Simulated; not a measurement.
Input for the program (plane-wave DFT, PAW):

```yaml
crystal:
  lattice:
    - [4.4663897924, 0.0, 0.0]
    - [-2.2331948962, 3.8680070234, 0.0]
    - [0.0, 0.0, 2.3952680879]
  atoms:
    - { symbol: Rh, position: [0.0, 0.0, 0.0] }
    - { symbol: Au, position: [0.3333333333, 0.6666666667, 0.5] }
    - { symbol: Au, position: [0.6666666667, 0.3333333333, 0.5] }
basis:
  ecutwfc: 420
kpoints:
  mp_grid: { grid: [12, 12, 18] }
hamiltonian:
  xc: pbe
scf:
  occupations: { method: gaussian, width: 0.1 }
output:
  forces: true
  stress: true
  eigenvalues: true
  populations: true
```

Run as
```bash
dft run input.yaml --threads 1 --pin off --max-ram 1331MiB --backend cpu --events-out ev --progress --plain --runs-dir out
```

All numbers below come from DFT PBE, scalar-relativistic, plane waves, PAW.

Abridged output (iterations and final results):

```
SCF iter   1: F=—  HF=-32698.798712 eV  |F-HF|=—  |Δ(HF+E_count)|=         —  Δρ=1.37e-2  dr2=5.98e-2  ethr=1.77e-3  ⟨swp⟩=5.5  Hψ=21827  notcnv=0
SCF iter   2: F=—  HF=-32698.794284 eV  |F-HF|=—  |Δ(HF+E_count)|=   4.43e-3  Δρ=6.52e-3  dr2=1.72e-2  ethr=1.09e-4  ⟨swp⟩=1.0  Hψ=7790  notcnv=0  defer=1
SCF iter   3: F=—  HF=-32698.791742 eV  |F-HF|=—  |Δ(HF+E_count)|=   2.54e-3  Δρ=1.31e-3  dr2=5.54e-4  ethr=3.12e-5  ⟨swp⟩=1.4  Hψ=6205  notcnv=0  defer=1
SCF iter   4: F=—  HF=-32698.791659 eV  |F-HF|=—  |Δ(HF+E_count)|=   8.21e-5  Δρ=2.39e-4  dr2=3.74e-5  ethr=1.01e-6  ⟨swp⟩=2.0  Hψ=9261  notcnv=0  defer=1
SCF iter   5: F=—  HF=-32698.791645 eV  |F-HF|=—  |Δ(HF+E_count)|=   1.41e-5  Δρ=7.85e-5  dr2=1.73e-6  ethr=6.80e-8  ⟨swp⟩=1.5  Hψ=6310  notcnv=0  defer=1
SCF iter   6: F=-32698.791645 eV  HF=-32698.791645 eV  |F-HF|=1.68e-8  |Δ(HF+E_count)|=   1.85e-7  Δρ=1.52e-5  dr2=6.78e-8  ethr=1.82e-10  ⟨swp⟩=6.2  Hψ=29222  notcnv=0
SCF 1 converged in 6 iterations: F = -32698.791645 eV  dr2 = 6.78e-8
SCF converged after 6 iterations
Free energy (F): -32698.791645 eV
Harris-Foulkes:  -32698.791645 eV  (|F-HF|=1.68e-8)
Internal energy: -32698.780409 eV  (E = F + TS)
E sigma→0 (E₀):  -32698.786027 eV
Entropy (-TS):   -0.011236 eV (-3.745 meV/atom)
Fermi energy:    25.252432 eV
--- Per-component energies (eV) ---
  E_band       = -295.647984
  E_kinetic    = 1803.230803
  E_local      = -4429.735554  (includes V_loc(G=0)·N_el)
  E_nonlocal   = 505.188178
  E_hartree    = 1830.639653
  E_xc         = -685.082492
  E_vxc        = -838.884017  (∫ρ·V_xc dr)
  E_paw        = -23002.384122  (= ΣΔE_a)
  E_vpaw       = -996.731065  (= ΣTr[D̂ρ^β])
  E_aug_tail   = 0.003780  (compensation charges beyond the density's cutoff)
  E_ewald      = -8720.640654
  E_smearing   = -0.011236  (= −TS)
--- Forces (eV/Å), atoms counted from 1 ---
  atom   1  Rh     0.00000000     0.00000000     0.00000000
  atom   2  Au     0.00000000     0.00000000     0.00000000
  atom   3  Au     0.00000000     0.00000000     0.00000000
--- Stress (GPa, compression-positive) ---
       46.709301       0.000000       0.000000
        0.000000      46.709301       0.000000
        0.000000       0.000000     109.103740
  P = ⅓ Tr σ = 67.5074 GPa (675.074 kbar)
--- Band table (eV; the first three rows and the last of 190) ---
  k-point 0: bands = ["-80.7367", "-80.7038", "-53.1407", "-32.3300", "-32.3300", "-32.0480", "-32.0480", "-31.8966", "-31.8491", "-20.9011", "-20.9011", "-20.7963", "14.4331", "16.6823", "17.0910", "19.4500", "19.4500", "19.4601", "19.4601", "20.1230", "21.8853", "21.8853", "22.2418", "22.2418", "23.1236", "23.1236", "25.5785", "25.5785", "29.4574", "31.5582", "31.5582", "31.6947", "31.8844"]
  k-point 1: bands = ["-80.7348", "-80.7020", "-53.1360", "-32.3272", "-32.3272", "-32.0454", "-32.0454", "-31.9242", "-31.8761", "-20.8970", "-20.8970", "-20.8335", "14.5633", "16.7943", "17.2786", "19.4399", "19.4399", "19.4514", "19.4514", "20.2736", "21.4675", "21.4675", "22.6011", "22.6011", "22.9895", "22.9895", "25.4623", "25.4623", "29.4970", "31.6704", "31.6704", "31.7190", "32.0642"]
  k-point 2: bands = ["-80.7296", "-80.6968", "-53.1225", "-32.3189", "-32.3189", "-32.0381", "-32.0381", "-32.0034", "-31.9532", "-20.9398", "-20.8854", "-20.8854", "14.9323", "17.1340", "17.8324", "19.3807", "19.3807", "19.4222", "19.4222", "20.7185", "20.9177", "20.9177", "22.6192", "22.6192", "23.0284", "23.0284", "25.1676", "25.1676", "29.6162", "31.7920", "31.9742", "31.9742", "32.5449"]
  k-point 189: bands = ["-80.6605", "-80.6605", "-52.9834", "-32.7432", "-32.7432", "-32.2636", "-32.0996", "-32.0996", "-31.9341", "-21.9642", "-20.7652", "-20.7652", "16.6707", "18.2236", "18.2236", "18.9038", "19.1180", "19.1180", "20.2378", "20.2378", "20.2622", "23.2592", "23.2592", "23.4686", "24.9151", "24.9151", "25.8754", "27.4190", "29.3192", "29.3192", "32.1249", "32.1249", "35.2324"]
--- Löwdin populations: 3 sites ---
  site symbol q [e]
     0     Rh     17.2126
     1     Au     18.6651
     2     Au     18.6651
  spilling = 0.008313 (of n_electrons = 55.000000)
```

The run converged.

Spin–orbit coupling is left out, which can shift energies with elements as heavy as these.

The PBE single point behind this (3 atoms in its input) took 29 s of wall time on one thread (processor not recorded). The program was a development build.
